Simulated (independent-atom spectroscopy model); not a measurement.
**X-ray reflectivity of TiSi₂ / Si / MgO**

Simulated: specular X-ray reflectivity by Parratt recursion with Névot-Croce roughness and Henke factors; no beam divergence or background; θ is the grazing angle of incidence, not 2θ. Photon energy 10000 eV; layers from the top.

```
layer  density (g/cm³)  thickness (nm)  roughness of its top (nm)
TiSi₂              3.7            13.2                       0.21
   Si             2.31            1.85                       0.43
  MgO             3.58       substrate                       0.41
```

```csv
θ (°),log₁₀ R
0.1,-0.01
0.15,-0.03
0.2,-0.06
0.25,-0.84
0.3,-1.19
0.35,-1.92
0.4,-2.43
0.45,-2.13
0.5,-2.19
0.55,-2.63
0.6,-3.55
0.65,-3.10
0.7,-2.83
0.75,-2.95
0.8,-3.47
0.85,-4.32
0.9,-3.60
0.95,-3.38
1,-3.53
1.05,-4.07
1.1,-4.64
1.15,-4.05
1.2,-3.88
1.25,-4.04
1.3,-4.52
1.35,-4.81
1.4,-4.46
1.45,-4.35
1.5,-4.51
1.55,-4.83
1.6,-4.95
1.65,-4.82
1.7,-4.80
1.75,-4.93
1.8,-5.07
1.85,-5.11
1.9,-5.13
1.95,-5.22
2,-5.29
2.05,-5.28
2.1,-5.29
2.15,-5.41
2.2,-5.57
2.25,-5.60
2.3,-5.51
2.35,-5.51
2.4,-5.66
2.45,-5.87
2.5,-5.86
2.55,-5.75
2.6,-5.76
2.65,-5.91
2.7,-6.11
2.75,-6.10
2.8,-6.00
2.85,-6.02
2.9,-6.16
2.95,-6.31
3,-6.32
3.05,-6.26
```

The reflectivity stays below one half from 0.25° on. Away from its ends the grid shows 10 minima deeper than 0.02 in log₁₀ R, and log₁₀ R is -6.3 at 3.05°.
